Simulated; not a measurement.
A plane-wave DFT run (scalar-relativistic PAW potentials unless the input names others): input and command.

```yaml
crystal:
  lattice:
    - [1.4608907989, 0.843445696, 4.8301136755]
    - [-1.4608907989, 0.843445696, 4.8301136755]
    - [0.0, -1.6868913921, 4.8301136755]
  atoms:
    - { symbol: Na, position: [0.0, 0.0, 0.0] }
    - { symbol: Pd, position: [0.5, 0.5, 0.5] }
basis:
  ecutwfc: 30
kpoints:
  mp_grid: { grid: [18, 18, 18] }
hamiltonian:
  xc: pbe
scf:
  occupations: { method: gaussian, width: 0.1 }
  max_iter: 50
output:
  forces: true
  eigenvalues: true
  stress: true
```

```bash
dft run input.yaml --threads 1 --pin off --max-ram 1331MiB --backend cpu --events-out ev --progress --plain --runs-dir out
```

Question: What will the program do with this input?

Answer: The program refuses it, because of a cutoff far too low (basis.ecutwfc: 420 → 30). With the sound run's settings it is accepted.

Abridged log:
```
Error: inconsistent input (basis.ecutwfc, kpoints): the smallest per-k basis holds n_pw = 11 plane waves (k-point 5, counted from 0 among those solved) but the deck needs at least 15 band(s) per channel, and no run solves more bands than the smallest per-k basis has plane waves; raise basis.ecutwfc until the smallest per-k basis, which caps the automatic band count, holds at least 15 plane waves
```